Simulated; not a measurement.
Sr2Sb in space group I4/mmm (No. 139; Sr on 4c, Sr on 4e, Sb on 4e), PBE (plane waves, PAW), all energies at zero smearing, with the estimated change up to a 700 eV cutoff added, with one set of potentials and settings (totals compare only within such a set). Cell of 6 atoms (4 Sr, 2 Sb): -27151.066 eV.

```tsv
element	reference phase	E (eV/atom)
Sr	C2/m, 3 atoms in the cell	-3544.2201
Sb	R-3m, 2 atoms in the cell	-6484.4916
```

Formation energy per atom, worked out: (-27151.066 − 4×(-3544.2201) − 2×(-6484.4916))/6 = -0.867 eV/atom (-84 kJ per mol of atoms), at 0 K, without zero-point energy or fitted corrections.

The workflow started from an entry of the Crystallography Open Database (COD). Its standing as an ambient phase is unchecked. The cell was relaxed with PBE under the symmetry of its start; whether a distortion lowers the energy is not shown. The references are the lowest solids computed at this level, not always the standard phases. Scalar-relativistic: spin–orbit coupling is off unless named, which matters more the heavier the elements.

Potentials: the later of the program's two PAW sets.
